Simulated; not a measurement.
AlH$_{3}$ in space group R-3c (No. 167; Al on 6b, H on 18e), DFT-PBEsol with PAW potentials, all energies at zero smearing, with the estimated change up to a 700 eV cutoff added, with one set of potentials and settings (totals compare only within such a set). Cell of 8 atoms (2 Al, 6 H): -1143.016 eV.

```
element             reference phase  E (eV/atom)
-------  --------------------------  -----------
Al       Fm-3m, 1 atoms in the cell    -524.5507
H         Cmce, 4 atoms in the cell     -15.6194
```

Formation energy per atom, worked out: (-1143.016 − 2×(-524.5507) − 6×(-15.6194))/8 = -0.025 eV/atom (-2 kJ per mol of atoms), at 0 K, without zero-point energy or fitted corrections.

The workflow started from a Materials Project entry (that database holds measured and hypothetical structures alike); the Crystallography Open Database files this formula in space group No. 167, but the cells were not matched. Its standing as an ambient phase is unchecked. Symmetry was held in the PBEsol relaxation; whether a distortion lowers the energy is not shown. The references are the lowest solids computed at this level, not always the standard phases (solids in place of the gases).

Potentials: the later of the program's two PAW sets.
